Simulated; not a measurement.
Phonons of a relaxed structure of W by density-functional perturbation theory (low response-accuracy setting, no LO–TO term) at Γ and zone-boundary points with q components 0 or ½ of the primitive reciprocal vectors. Method: PBE (plane waves to 420 eV, PAW, scalar-relativistic). Γ-centred k-mesh 20×20×20, Fermi–Dirac smearing 0.05 eV. The values are rounded to 5 cm⁻¹; in metals and narrow-gap cells they move by 10 % and more with mesh and smearing.

```
W
1.0
   -1.59182     1.59182     1.59182
    1.59182    -1.59182     1.59182
    1.59182     1.59182    -1.59182
W
1
Direct
  0.00000   0.00000   0.00000
```

Space group Im-3m (No. 229), bcc (W type).

### Question
Is this structure dynamically stable at those wavevectors?

### Answer
No instability shows at these points (nothing beyond 15i cm⁻¹, the threshold used here). Other wavevectors were not sampled, so this does not prove stability.

### Question
Give the phonon wavenumbers.

### Answer
| q | wavenumbers (cm⁻¹; i marks imaginary) |
|---|---|
| Γ | 0 (×3) |
| N (½, 0, 0) | 135, 145, 215 |
| H (½, ½, ½) | 180 (×3) |

No spin polarisation in the result.
